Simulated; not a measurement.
Relaxed W$_{2}$C (CdI2 type, space group P-3m1):

```xyz
6
Lattice="6.0695 0.0000 0.0000 -1.5174 2.6282 0.0000 0.0000 0.0000 4.6563" Properties=species:S:1:pos:R:3 pbc="T T T"
C      0.0000     0.0000     0.0000
C      3.0347     0.0000     0.0000
W      0.0000     1.7521     1.1881
W      3.0347     1.7521     1.1881
W      1.5174     0.8761     3.4682
W      4.5521     0.8761     3.4682
```

Scan: atom 6 (W, nearest neighbour C at 2.117 Å; its periodic images, 3.0 Å or more away, move with it) is displaced along Cartesian [110], direction (0.707, 0.707, 0.000) in Cartesian axes, by s. The other atoms stay.

Level of theory: PBE-D3(BJ) (plane waves to 420 eV, PAW, scalar-relativistic). k mesh 7×14×8 (Γ-centred), Fermi-Dirac smearing 0.05 eV. E stands for the smeared free energy. With partly filled bands, energies and forces of such displacements shift with the k mesh and the smearing. Spin-orbit coupling is left out, though W is heavy. W2C is run without spin polarisation. W2C was placed on the CdI2 prototype, with C on the Cd site and W on the I sites. This structure has been reported for W2C, as have other arrangements of the carbon atoms. W2C was relaxed with its symmetry unable to fall. ΔE is measured from the undisplaced structure.

The scan covers s from -0.420 to 0.420 Å in 11 points.

Is this a single well or a double well?

A single well with its minimum at or next to zero displacement.

Is the energy the same for displacements of ±0.420 Å, and if not, which side lies higher?

Not even: the negative side lies higher at ±0.420 Å. With its periodic images moving along, the atom's site symmetry in this cell is m.

What force acts on the atom along the line at s = -0.420 Å?

9.12 eV/Å.

What is the force constant k = d²E/ds² of this move at s = 0?

14.4 eV/Å².

(For displaced atoms, the force is minus the slope of the energy, and its curvature is a force constant, which sets phonon frequencies.)
